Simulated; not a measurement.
Al$_{2}$ZnSe$_{4}$:
```yaml
crystal:
  lattice:
    - [-2.75819, 2.75819, 5.41354]
    - [2.75819, -2.75819, 5.41354]
    - [2.75819, 2.75819, -5.41354]
  atoms:
    - { symbol: Al, position: [0.25000, 0.75000, 0.50000] }
    - { symbol: Al, position: [0.50000, 0.50000, 0.00000] }
    - { symbol: Zn, position: [0.00000, 0.00000, 0.00000] }
    - { symbol: Se, position: [0.39988, 0.89224, 0.02497] }
    - { symbol: Se, position: [0.10776, 0.13273, 0.50764] }
    - { symbol: Se, position: [0.86727, 0.37491, 0.97503] }
    - { symbol: Se, position: [0.62509, 0.60012, 0.49236] }
```

Cartesian axes are those of the cell as given.

**Question.** Give the high-frequency dielectric tensor and the Born effective charge tensors of the independent atoms from DFPT, the unnamed program at the PBEsol level (PAW).

**Answer.** 
ε∞:
```
6.59  0.00  0.00
0.00  6.59  0.00
0.00  0.00  6.62
```
Z* of atom 1 (Al), rows: field, columns: displacement, in e:
```
 2.26  -0.03   0.00
 0.03   2.26   0.00
 0.00   0.00   2.89
```
Z* of atom 2 (Al), rows: field, columns: displacement, in e:
```
 2.56   0.47   0.00
-0.47   2.56   0.00
 0.00   0.00   2.34
```
Z* of atom 3 (Zn), rows: field, columns: displacement, in e:
```
 2.11  -0.27   0.00
 0.27   2.11   0.00
 0.00   0.00   1.81
```
Z* of atom 4 (Se), rows: field, columns: displacement, in e:
```
-1.65   0.36   0.31
 0.45  -1.81   0.48
 0.38   0.46  -1.76
```

Static charges for comparison (Bader): Al1 +2.11, Al2 +2.11, Zn3 +0.71, Se4 -1.23 e. Born charges measure polarisation by displacement and can exceed these by far.

Space group I-4. The first step of the workflow began from a Materials Project structure, measured or hypothetical; the Crystallography Open Database files this formula in space group No. 82, but the cells were not matched. Its standing as an ambient phase is unchecked. Symmetry was held in the PBEsol relaxation; whether a distortion lowers the energy is not shown. Spin–orbit coupling is left out wherever it is not named.

Potentials: the later of the program's two PAW sets.
